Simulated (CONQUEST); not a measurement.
Set-up for a self-consistent single point of ZnSe (I-4m2, 8 atoms in the cell; from Materials Project mp-1190, changed as shown).

```
CELL_PARAMETERS angstrom
      5.77819     0.00000     0.00000
      0.00000     5.66489     0.00000
      0.00000     0.00000     5.66489
ATOMIC_POSITIONS crystal
  Zn 0.00000 0.00000 0.00000
  Zn 0.00000 0.50000 0.50000
  Zn 0.50000 0.00000 0.50000
  Zn 0.50000 0.50000 0.00000
  Se 0.25000 0.25000 0.25000
  Se 0.25000 0.75000 0.75000
  Se 0.75000 0.25000 0.75000
  Se 0.75000 0.75000 0.25000
```

Method: PBE, numerical atomic orbitals double-zeta with polarisation (the shipped basis), PseudoDojo norm-conserving potentials made for PBE run with CONQUEST.

CONQUEST settings:

- basis = DZP
- Diag.MPMeshX, Y, Z = 3 3 3
- potentials = PseudoDojo norm-conserving PBE
- Grid.GridCutoff = 140 Ha
- DM.SolutionMethod = diagon
- Diag.SmearingType = 1
- Diag.kT = 0.000367 Ha
- Diag.GammaCentred = true
- Diag.MPOrder = 0
- minE.SCTolerance = 1.0e-07
- SC.MaxIters = 100
- SC.LinearMixingFactor = 0.5
- AtomMove.TypeOfRun = static

Results:

| Quantity | Value |
|---|---|
| Number of valence electrons | 144 |
| Number of bands | 148 |
| Number of k-points after the program's reduction | 14 |
| Size of the basis | 148 |
| Number of SCF iterations | 7 |
| FFT grid | 60 × 60 × 60 |
| Free energy E − TS | -35951.7923 eV |
| Pressure | 3.00 GPa |

For comparison: a first run was changed to give this one (lattice vector a scaled by 1.02), and from it to this one the free energy drops by 10.1 meV/atom and the pressure goes from 4.42 to 3.00 GPa.

The program uses no crystal symmetry, so grid and mesh can part values that symmetry would make equal. The atom-centred basis is finite, which shifts total energies and pressures against plane waves. The structure comes from a collection of computed structures, made at another level of theory; the collection holds predicted forms beside known ones.

Cost on one core: very roughly 50 core-seconds.
